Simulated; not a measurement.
Sn:
```xyz
4
Lattice="6.6312 0.0000 0.0000 0.0000 6.6312 0.0000 0.0000 0.0000 27.0000" Properties=species:S:1:pos:R:3 pbc="T T F"
Sn     5.2604     3.3156    13.7558
Sn     1.3708     3.3156    13.7558
Sn     3.3156     5.2604    13.2442
Sn     3.3156     1.3708    13.2442
```
The layer is periodic in x and y and isolated along z.

Relaxed with r²SCAN+D4.

Problem. All from r²SCAN+D4 (plane waves, PAW), unless another level is named. Give the electronic character.

Solution. metallic.

Problem. And the work function?

Solution. 4.55 eV.

Space group P-4m2. The layer was typed in or built on a layer type; whether it exists free-standing was not checked. The cell was relaxed with r²SCAN+D4 under the symmetry of its start; whether a distortion lowers the energy is not shown. The pairwise dispersion correction was not fitted to metals. Scalar-relativistic: spin–orbit coupling is off unless named, which matters more the heavier the elements.

Potentials: the later of the program's two PAW sets.
